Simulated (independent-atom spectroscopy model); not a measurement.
# Angle-resolved photoemission from 1.1 nm Ag on Si

Calculated: angle-resolved photoelectron peak ratio of a uniform film on a substrate, with effective attenuation lengths from TPP-2M inelastic mean free paths (nominal band gaps) corrected for elastic scattering by the single-scattering albedo, Dirac-Hartree-Slater cross sections, magic-angle geometry in the dipole approximation. Angles are from the surface normal. Film Ag (10.11 g/cm³) on Si (2.33 g/cm³), photon energy 1486.7 eV, peaks Ag 3d5/2 (film) and Si 2s (substrate).

Attenuation lengths: 1.27 nm for the film peak in the film, 1.48 nm for the substrate peak in the film and 2.75 nm in the substrate.

The ratio is R = R∞·[1 − exp(−d/(L_f cos θ))]/exp(−d/(L_s cos θ)), with L_f and L_s the first two lengths and R∞ = 5.754 the ratio of the bulk signals, which holds the third.

| emission angle (°) | film/substrate ratio |
| --- | --- |
| 0 | 7.00 |
| 10 | 7.14 |
| 20 | 7.63 |
| 30 | 8.56 |
| 40 | 10.3 |
| 45 | 11.6 |
| 50 | 13.5 |
| 55 | 16.4 |
